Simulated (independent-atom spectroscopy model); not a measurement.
## Data sheet for Al₃Ni from an independent-atom model

Density 4.057 g/cm³ (from a DFT-relaxed cell); formula mass 140 g/mol; mass fractions Al 58.0 %, Ni 42.0 %.

**Ion backscattering.** Calculated for a thin film: kinematic factor at the mean atomic weight, Rutherford cross section in the laboratory frame with L'Ecuyer screening, area = atoms × cross section. Energy loss, isotope splitting and nuclear resonances are left out, resolution is ideal, and atoms about as light as the ion give no peak.

Conditions: 0.2 MeV ¹H ions, scattering angle 165°.

| energy (keV) | assignment | relative intensity | kinematic factor | cross section (b/sr) |
| --- | --- | --- | --- | --- |
| 172.7 | Al | 65.4 | 0.8634 | 5.61 |
| 186.9 | Ni | 100.0 | 0.9347 | 25.7 |

**Neutron scattering length density.** Calculated from tabulated bound coherent scattering lengths (real part) and cross sections, with absorption scaled as 1/v; nuclear scattering only.

Wavelength 1.798 Å.

* Scattering length density: 3.61 × 10⁻⁶ Å⁻²
* Critical q: 0.0135 Å⁻¹
* Absorption coefficient: 0.0907 cm⁻¹
* Incoherent coefficient: 0.0914 cm⁻¹
* N × coherent cross section (no crystal structure): 0.311 cm⁻¹
* 1/e length, absorption and incoherent: 54.9 mm
* X-ray scattering length density at Cu Kα (rₑNΣf₁, Henke): 31.9 × 10⁻⁶ Å⁻²
